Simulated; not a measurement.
Data:

NbIr:
```xyz
2
Lattice="2.8230 0.0000 0.0000 0.0000 2.8230 0.0000 0.0000 0.0000 3.8372" Properties=species:S:1:pos:R:3 pbc="T T T"
Nb     1.4115     1.4115     1.9186
Ir     0.0000     0.0000     0.0000
```

This is the LDA-relaxed structure.

Question: All from LDA in a plane-wave PAW code, unless another level is named. Predict the Poisson's ratio.

Answer: 0.32.

Question: Next, the highest zone-centre frequency?

Answer: 212 cm⁻¹.

Space group P4/mmm (L1₀ or tetragonal B2). The workflow started from a Materials Project entry (that database holds measured and hypothetical structures alike); the Crystallography Open Database files this formula in space group No. 123, but the cells were not matched. Whether it is the stable phase at ambient conditions was not checked. The cell was relaxed with LDA under the symmetry of its start; of distortions, only those at the zone centre were tested. The run is not spin-polarised. As this level gives no gap, phonon frequencies hold no LO–TO term and depend on the k-mesh and smearing (Fermi–Dirac, 0.1 eV here). Scalar-relativistic: spin–orbit coupling is off unless named, which matters more the heavier the elements.

Potentials: the later of the program's two PAW sets.
